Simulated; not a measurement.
**Zr: one structure**

```
Zr
1.0
    0.00000     3.13821     3.13821
    3.13821     0.00000     3.13821
    3.13821     3.13821     0.00000
Zr
2
Direct
  0.50000   0.50000   0.50000
  0.75000   0.75000   0.75000
```

Task: Compute the reciprocal basis b1, b2, b3 (a_i·b_j = 2π δ_ij).

Result: rows in 1/Å:
```
-1.0011   1.0011   1.0011
 1.0011  -1.0011   1.0011
 1.0011   1.0011  -1.0011
```

Zone volume 4.013 Å⁻³.

Task: Reduce the Γ-centred 10×10×10 Monkhorst–Pack mesh by symmetry and time reversal: how many points are left?

Result: 47 of 1000.

Relaxed structure: PBE, not spin-polarised, no dispersion term. This is a model phase: the elements were set into a structure type, and it need not exist. Worked out with spglib and pymatgen to 0.01 Å.
